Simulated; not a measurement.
Phonons of a relaxed structure of Hf by density-functional perturbation theory (low response-accuracy setting, no LO–TO term) at Γ and zone-boundary points with q components 0 or ½ of the primitive reciprocal vectors. All values below come from PBEsol (plane waves to 420 eV, PAW, scalar-relativistic). Γ-centred k-mesh 18×18×10, Fermi–Dirac smearing 0.05 eV. The values are rounded to 5 cm⁻¹; in metals and narrow-gap cells they move by 10 % and more with mesh and smearing.

```xyz
2
Lattice="3.1591 0.0000 0.0000 -1.5795 2.7358 0.0000 0.0000 0.0000 4.9999" Properties=species:S:1:pos:R:3 pbc="T T T"
Hf     0.0000     1.8239     3.7499
Hf     1.5795     0.9119     1.2500
```

Space group P6₃/mmc (No. 194), hcp (Mg type).

### Question
Are there soft modes? Where, and how strong?

### Answer
No instability shows at these points (nothing beyond 15i cm⁻¹, the threshold used here). Other wavevectors were not sampled, so this does not prove stability.

### Question
Give the phonon wavenumbers.

### Answer
| q | wavenumbers (cm⁻¹; i marks imaginary) |
|---|---|
| Γ | 0 (×3), 80 (×2), 105 |
| M (½, 0, 0) | 65, 70, 120, 125, 135, 140 |
| A (0, 0, ½) | 55 (×4), 110 (×2) |
| L (½, 0, ½) | 100 (×4), 155 (×2) |

No spin polarisation in the result.
